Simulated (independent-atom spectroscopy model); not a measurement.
**Ba₃PrIr₂O₉: electron backscattering and penetration**

Material: Ba₃PrIr₂O₉, density 7.592 g/cm³ (from a DFT-relaxed cell). Monte Carlo simulation with 6000 electron tracks, free-atom Dirac elastic cross sections and the Joy-Luo stopping power; no straggling, secondaries or channelling.

Beam tilt 70° from the normal.

| beam (keV) | backscatter coefficient | mean exit energy / beam energy | depth holding 99 % of tracks (nm) | median deposition depth (nm) | radius holding 90 % of exits (nm) |
| --- | --- | --- | --- | --- | --- |
| 2 | 0.61 | 0.76 | 35 | 6.6 | 21 |
| 10 | 0.63 | 0.83 | 370 | 90 | 210 |
| 50 | 0.67 | 0.86 | 4900 | 1300 | 2700 |

Run: 1.5 s of CPU time on 1 thread of Intel(R) Xeon(R) Processor @ 2.60GHz (shared host), peak memory 0.87 GiB.
